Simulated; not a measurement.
Input, command and steps of a relaxation.

```yaml
crystal:
  lattice:
    - [5.588244583, 0.0, 0.0]
    - [-2.7941222915, 4.8395617715, 0.0]
    - [0.0, 0.0, 4.4854285011]
  atoms:
    - { symbol: Zn, position: [0.833, 0.666, 0.25] }
    - { symbol: Zn, position: [0.167, 0.833, 0.75] }
    - { symbol: Zn, position: [0.334, 0.167, 0.25] }
    - { symbol: Zn, position: [0.167, 0.334, 0.75] }
    - { symbol: Zn, position: [0.833, 0.167, 0.25] }
    - { symbol: Zn, position: [0.666, 0.833, 0.75] }
    - { symbol: Ga, position: [0.3333333333, 0.6666666667, 0.25] }
    - { symbol: Ga, position: [0.6666666667, 0.3333333333, 0.75] }
basis:
  ecutwfc: 420
kpoints:
  mp_grid: { grid: [6, 6, 4] }
hamiltonian:
  xc: pbe
scf:
  occupations: { method: gaussian, width: 0.1 }
  lower_state_search: "off"
output:
  forces: true
  stress: true
  eigenvalues: true
relax:
  adjacent_minimum: "off"
  f_tol: 0.04
  max_steps: 70
  cell: { stress_tol: 0.4 }
```

```bash
dft run input.yaml --threads 1 --pin off --max-ram 2560MiB --backend cpu --events-out ev --progress --plain --runs-dir out
```

Computed with DFT PBE, scalar-relativistic, plane waves, PAW.

Of 5 frames 5 are shown, positions in Å and forces in eV/Å; the SCF threshold varies from step to step. Steps run on the plane waves of an earlier cell, with a Pulay correction in the pressure. The basis is chosen afresh for the last frame, the zero of the energies, and at times for earlier ones too; energy and pressure step there, also at an unchanged geometry.

```xyz
8
Lattice="5.5882 0.0000 0.0000 -2.7941 4.8396 0.0000 0.0000 0.0000 4.4854" Properties=species:S:1:pos:R:3:forces:R:3 pbc="T T T" step=1 free_energy_over_end_meV_per_atom=18.37 pressure_GPa=4.33
Zn    2.7941    3.2231    1.1214    0.0000    0.1020    0.0000
Zn   -1.3943    4.0314    3.3641   -0.0884    0.0510    0.0000
Zn    1.3999    0.8082    1.1214   -0.0884   -0.0510    0.0000
Zn    0.0000    1.6164    3.3641    0.0000   -0.1020    0.0000
Zn    4.1884    0.8082    1.1214    0.0884   -0.0510    0.0000
Zn    1.3943    4.0314    3.3641    0.0884    0.0510    0.0000
Ga    0.0000    3.2264    1.1214    0.0000    0.0000    0.0000
Ga    2.7941    1.6132    3.3641    0.0000    0.0000    0.0000
8
Lattice="5.6178 0.0000 0.0000 -2.8089 4.8652 0.0000 0.0000 0.0000 4.6486" Properties=species:S:1:pos:R:3:forces:R:3 pbc="T T T" step=2 free_energy_over_end_meV_per_atom=2.14 pressure_GPa=0.54
Zn    2.8089    3.2493    1.1621    0.0000    0.0190    0.0000
Zn   -1.4096    4.0573    3.4864   -0.0165    0.0095    0.0000
Zn    1.3993    0.8079    1.1621   -0.0165   -0.0095    0.0000
Zn    0.0000    1.6158    3.4864    0.0000   -0.0190    0.0000
Zn    4.2185    0.8079    1.1621    0.0165   -0.0095    0.0000
Zn    1.4096    4.0573    3.4864    0.0165    0.0095    0.0000
Ga    0.0000    3.2434    1.1621    0.0000    0.0000    0.0000
Ga    2.8089    1.6217    3.4864    0.0000    0.0000    0.0000
8
Lattice="5.6091 0.0000 0.0000 -2.8046 4.8576 0.0000 0.0000 0.0000 4.6964" Properties=species:S:1:pos:R:3:forces:R:3 pbc="T T T" step=3 free_energy_over_end_meV_per_atom=1.01 pressure_GPa=0.11
Zn    2.8046    3.2463    1.1741    0.0000    0.0147    0.0000
Zn   -1.4091    4.0520    3.5223   -0.0128    0.0074    0.0000
Zn    1.3955    0.8057    1.1741   -0.0128   -0.0074    0.0000
Zn    0.0000    1.6113    3.5223    0.0000   -0.0147    0.0000
Zn    4.2137    0.8057    1.1741    0.0128   -0.0074    0.0000
Zn    1.4091    4.0520    3.5223    0.0128    0.0074    0.0000
Ga    0.0000    3.2384    1.1741    0.0000    0.0000    0.0000
Ga    2.8046    1.6192    3.5223    0.0000    0.0000    0.0000
8
Lattice="5.5904 0.0000 0.0000 -2.7952 4.8414 0.0000 0.0000 0.0000 4.7368" Properties=species:S:1:pos:R:3:forces:R:3 pbc="T T T" step=4 free_energy_over_end_meV_per_atom=0.61 pressure_GPa=0.07
Zn    2.7952    3.2392    1.1842    0.0000    0.0077    0.0000
Zn   -1.4076    4.0403    3.5526   -0.0067    0.0039    0.0000
Zn    1.3876    0.8011    1.1842   -0.0067   -0.0039    0.0000
Zn    0.0000    1.6022    3.5526    0.0000   -0.0077    0.0000
Zn    4.2028    0.8011    1.1842    0.0067   -0.0039    0.0000
Zn    1.4076    4.0403    3.5526    0.0067    0.0039    0.0000
Ga    0.0000    3.2276    1.1842    0.0000    0.0000    0.0000
Ga    2.7952    1.6138    3.5526    0.0000    0.0000    0.0000
8
Lattice="5.5904 0.0000 0.0000 -2.7952 4.8414 0.0000 0.0000 0.0000 4.7368" Properties=species:S:1:pos:R:3:forces:R:3 pbc="T T T" step=5 free_energy_over_end_meV_per_atom=0.00 pressure_GPa=0.09
Zn    2.7952    3.2392    1.1842    0.0000    0.0077    0.0000
Zn   -1.4076    4.0403    3.5526   -0.0067    0.0039    0.0000
Zn    1.3876    0.8011    1.1842   -0.0067   -0.0039    0.0000
Zn    0.0000    1.6022    3.5526    0.0000   -0.0077    0.0000
Zn    4.2028    0.8011    1.1842    0.0067   -0.0039    0.0000
Zn    1.4076    4.0403    3.5526    0.0067    0.0039    0.0000
Ga    0.0000    3.2276    1.1842    0.0000    0.0000    0.0000
Ga    2.7952    1.6138    3.5526    0.0000    0.0000    0.0000
```

The start puts this composition into another compound's structure type, which needn't suit it. At the end the space group is P6_3/mmc (tolerance 0.05 Å).

Time: 70 s on 1 thread of Arm Neoverse V1 (shared host), peak memory 0.46 GiB.

The k mesh is coarse.